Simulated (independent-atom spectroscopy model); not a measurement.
## Photoelectron survey of Ta

Material: Ta, density 16.65 g/cm³ (nominal value). Peak areas are calculated for a homogeneous solid (computed cross sections, dipole angular factors, TPP-2M paths, tabulated binding energies of the elements, no chemical shifts). The TPP-2M gap parameter is set to 0, which shortens the paths if the solid is an insulator. Listed are full shells bound by more than 14 eV, with kinetic energy above 150 eV and area above 1 % of the strongest (a doublet is listed only if both partners pass the cuts on binding and kinetic energy, and then whole if its stronger partner passes 1 %); Auger lines and the 2s levels of N, O and F are left out, and shallow levels are bands in real solids.

Conditions: photon energy 1253.6 eV, 54.7° between source and analyser.

```
binding energy (eV)  assignment  relative intensity
               21.6    Ta 4f7/2                74.2
               23.5    Ta 4f5/2                58.3
               32.7    Ta 5p3/2                 8.9
               42.2    Ta 5p1/2                 3.9
               69.7       Ta 5s                 4.2
              226.4    Ta 4d5/2               100.0
              237.9    Ta 4d3/2                67.9
              400.9    Ta 4p3/2                45.2
              463.4    Ta 4p1/2                16.7
              563.4       Ta 4s                13.8
```
